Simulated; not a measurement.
Hf$_{3}$N$_{4}$:
```xyz
14
Lattice="-3.3255 3.3255 3.3255 3.3255 -3.3255 3.3255 3.3255 3.3255 -3.3255" Properties=species:S:1:pos:R:3 pbc="T T T"
Hf     2.4941     0.0000     1.6628
Hf     1.6628     2.4941     0.0000
Hf     0.8314     0.0000     4.9883
Hf     4.9883     0.8314     0.0000
Hf     0.0000     1.6628     2.4941
Hf     0.0000     4.9883     0.8314
N      0.4638     0.4638     0.4638
N     -1.1990     1.1990     4.5245
N     -0.4638     2.8617     0.4638
N      4.5245    -1.1990     1.1990
N      0.4638    -0.4638     2.8617
N      2.1265     2.1265     2.1265
N      2.8617     0.4638    -0.4638
N      1.1990     4.5245    -1.1990
```

Relaxed with PBEsol. Special points in fractions of this cell's reciprocal vectors: Γ (0.000, 0.000, 0.000); H (0.500, -0.500, 0.500); N (0.000, 0.000, 0.500); P (0.250, 0.250, 0.250).

Problem. List the band energies nearest the valence-band maximum at these points for DFT-PBEsol with spin–orbit coupling with PAW potentials.

Solution. In eV from the valence-band maximum; about four levels below and three above (degenerate sets whole), none deeper than 8.9 eV; points with the same levels are listed once.

| k | below | above |
|---|---|---|
| Γ | 0.00 0.00 0.00 0.00 | 0.91 0.91 0.91 0.91 |
| H | -0.52 -0.52 -0.52 -0.52 -0.52 -0.52 -0.52 -0.52 | 3.58 3.58 3.58 3.58 3.58 3.58 3.58 3.58 3.58 3.58 3.58 3.58 |
| N | -0.84 -0.84 -0.81 -0.81 | 2.33 2.33 2.39 2.39 |
| P | -1.52 -1.52 -1.52 -1.41 | 2.64 2.70 2.70 2.70 |

Space group I-43d. The PBEsol relaxation kept the symmetry of its start. No spin polarisation was allowed.

Potentials: the later of the program's two PAW sets.
